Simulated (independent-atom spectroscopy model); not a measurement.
**Microprobe k-ratios of Ba₄MgTl₈O₁₆**

Material: Ba₄MgTl₈O₁₆, density 8.59 g/cm³ (from a DFT-relaxed cell). k-ratios are calculated against notional pure-element standards by Monte Carlo with 8000 tracks; absorption is included, secondary fluorescence is not, and H to Be give no line. Absorption of lines under 1 keV comes from tables that are poor there, so their k-ratios are uncertain by tens of per cent; lines near an edge of the matrix are ill-defined too.

Beam 15 keV at normal incidence, take-off angle 52.5°.

```
 line  mass share (%)  k-ratio  k / mass fraction  escaping fraction  mean depth (nm)
Ba Lα            22.3    0.203               0.91               0.88              180
Mg Kα             1.0  0.00701               0.71               0.47              220
Tl Mα            66.3    0.590               0.89               0.80              210
 O Kα            10.4   0.0550               0.53               0.26              230
```

Run: 0.72 s of CPU time on 1 thread of Intel(R) Xeon(R) Processor @ 2.60GHz (shared host), peak memory 0.87 GiB. The time includes the standards where they had not yet been cached.
